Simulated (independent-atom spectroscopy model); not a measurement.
## BaTa₂Bi₂O₉: X-ray fluorescence

Material: BaTa₂Bi₂O₉, density 8.935 g/cm³ (from a cell in the Crystallography Open Database). Simulated primary fluorescence of a thick homogeneous sample (Sherman equation, xraylib cascade cross sections); no secondary enhancement or detector response. Only a fixed set of main lines is modelled (Kα, Kβ; from Sc Lℓ, Lη, Lα, Lβ1-4,6,15, Lγ1-3; from Gd Mα and Mβ, which are rough), and Siegbahn partners within 80 eV are merged at their weighted mean. Lines under 1 keV or 0.3 % are left out.

Conditions: 59.54 keV photons, incidence 45°, take-off 45° from the surface.

```csv
energy (keV),assignment,relative intensity,depth (μm)
4.465,"Ba Lα1,2",0.37,1.2
8.140,"Ta Lα1,2",2.1,4.2
9.213,Ta Lβ4,0.69,5.6
9.343,Ta Lβ1,2.0,5.8
9.419,Bi Lℓ,0.51,6.0
9.488,Ta Lβ3,0.94,6.1
9.651,"Ta Lβ2,15",0.56,6.3
10.731,Bi Lα2,0.94,5.8
10.839,Bi Lα1,8.5,5.9
10.895,Ta Lγ1,0.37,6.0
11.251,"Ta Lγ2,3",0.38,5.5
12.691,Bi Lβ4,1.1,6.8
12.976,"Bi Lβ2,15",2.2,7.2
13.024,Bi Lβ1,6.4,7.2
13.211,Bi Lβ3,1.4,7.5
15.248,Bi Lγ1,1.4,7.9
15.582,Bi Lγ2,0.37,8.3
15.709,Bi Lγ3,0.44,8.5
31.817,Ba Kα2,52.9,35
32.194,Ba Kα1,100.0,36
36.353,"Ba Kβ1,3",37.6,46
37.257,Ba Kβ2,8.4,48
```

The depth is the 1/e sampling depth of each line in this geometry.

Task: How do the shares of the listed intensity compare with the atomic fractions?

Result: Ba: 86.8 % of the intensity, 7.1 % of the atoms; Bi: 10.1 % of the intensity, 14.3 % of the atoms; Ta: 3.1 % of the intensity, 14.3 % of the atoms. Excitation, fluorescence yield and absorption in the matrix differ from line to line. No peak is listed for O (not excited, outside the range or under the cut).
